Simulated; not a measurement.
**Relaxing CsK**

Computed with an electronic-structure code, DFT PBE, scalar-relativistic, plane waves, PAW. Settings: 420 eV cutoff, 6×6×4 k-mesh, Gaussian smearing of 0.10 eV, no spin polarisation.

What was changed: 3 of 6 Cs sites taken by K, cell and atoms relaxed.

Command:

```bash
dft run input.yaml --threads 1 --pin off --max-ram 2560MiB --backend cpu --events-out ev --progress --plain --runs-dir out
```

Input:

```yaml
crystal:
  lattice:
    - [-5.7163553005, 0.0, -5.7163553005]
    - [0.0, 5.7163553005, 5.7163553005]
    - [5.7163553005, 5.7163553005, -5.7163553005]
  atoms:
    - { symbol: Cs, position: [0.6666666667, 0.3333333333, 0.1666666667] }
    - { symbol: Cs, position: [0.6666666667, 0.3333333333, 0.6666666667] }
    - { symbol: K, position: [0.0, 0.0, 0.0] }
    - { symbol: K, position: [0.0, 0.0, 0.5] }
    - { symbol: Cs, position: [0.3333333333, 0.6666666667, 0.3333333333] }
    - { symbol: K, position: [0.3333333333, 0.6666666667, 0.8333333333] }
basis:
  ecutwfc: 420
kpoints:
  mp_grid: { grid: [6, 6, 4] }
hamiltonian:
  xc: pbe
scf:
  occupations: { method: gaussian, width: 0.1 }
output:
  forces: true
  stress: true
  eigenvalues: true
relax:
  adjacent_minimum: "off"
  f_tol: 0.015
  max_steps: 60
  cell: { stress_tol: 0.15 }
```

F is the free energy. Steps run on the plane waves of an earlier cell, but the last one, and at times one on the way, on a freshly chosen basis, so a repeated geometry can differ a little in energy.

Steps:

```csv
step,F − F(1) (eV),largest force component (eV/Å),V (Å³/atom),P (GPa)
1,0.0000,0.031,93.396,0.00
2,-0.0017,0.026,93.396,0.00
3,-0.0080,0.007,93.338,0.00
4,-0.0087,0.005,93.344,0.00
5,-0.0093,0.002,93.399,0.00
6,-0.0094,0.001,93.446,0.00
7,-0.0094,0.001,93.446,0.00
```

Relaxed structure:

```
CELL_PARAMETERS angstrom
-5.69021 0.00000 -5.69021
0.00000 5.69021 5.69021
5.77209 5.77209 -5.77209
ATOMIC_POSITIONS crystal
Cs 0.66667 0.33333 0.15656
Cs 0.66667 0.33333 0.67081
K 0.00000 0.00000 0.98032
K 0.00000 0.00000 0.49555
Cs 0.33333 0.66667 0.34676
K 0.33333 0.66667 0.85000
```

It takes space group P3m1 (No. 156, trigonal). The conventional cell has a = 8.047 Å, b = 8.047 Å, c = 9.998 Å, α = 90.00°, β = 90.00°, γ = 120.00°.

The run converged. The run took 4.9 min on 1 thread of Arm Neoverse V2, on a shared host, peak memory 0.79 GiB.